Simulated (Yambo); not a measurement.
Yambo run on a free-standing WCu2S4 monolayer (symmetry P-42m, slab cell 15.6 Å high). The wavefunctions are PBEsol (pw.x of Quantum ESPRESSO, ONCV potentials, no spin-orbit coupling) ones on a 4×4×1 mesh (38 occupied bands); a = b = 5.362 Å, c = 15.600 Å, α = β = γ = 90.00°.

Yambo input:

```
rim_cut
gw0
dyson
el_el_corr
HF_and_locXC
ppa
em1d
rim_w
RandQpts= 1000000
RandGvec= 2 Ry
CUTGeo= "slab z"
EXXRLvcs= 92 Ry
VXCRLvcs= 368 Ry
Chimod= "HARTREE"
% BndsRnXp
 10 | 231 |
%
NGsBlkXp= 6 Ry
% LongDrXp
 1.0 | 1.0 | 0.0 |
%
RandGvecW= 365 mRy
PPAPntXp= 27.2114 eV
% GbndRnge
 1 | 95 |
%
GTermKind= "none"
DysSolver= "n"
ExtendOut
% QPkrange
 1 | 1 | 39 | 39 |
 3 | 3 | 38 | 39 |
 6 | 6 | 38 | 38 |
%
```

k points by index: 1 = Γ, 3 = X, 6 = M.

Resulting energies as the program prints them:

```
#    K-point    Band    Eo [eV]    E [eV]    E-Eo [eV]    Vxc [eV]    Vnlxc [eV]    Sc|Eo [eV]    Sc|E [eV]    dSc/dw|Eo [eV]    Re(Z)    Im(Z)
#
    1    39    1.606302    3.576428    1.970125    -17.21488    -13.14919    -1.542411    -2.095563    -7.639427    0.780791    -0.002089
    3    38    -0.242704    -0.518979    -0.276275    -18.88439    -22.97769    3.727844    3.817030    -8.777802    0.756093    -0.002192
    3    39    1.756152    3.613859    1.857707    -17.50547    -13.85137    -1.274637    -1.796387    -7.641823    0.780737    -0.002046
    6    38    0.000000    -0.218183    -0.218183    -21.24902    -25.59324    4.054783    4.126044    -8.879230    0.753968    -0.002164
```
(The two width columns are left out.) Convergence of these settings isn't established.

Geometry relaxed with PBEsol.

This is a model layer cut from the bulk structure; whether it is stable on its own was not checked.
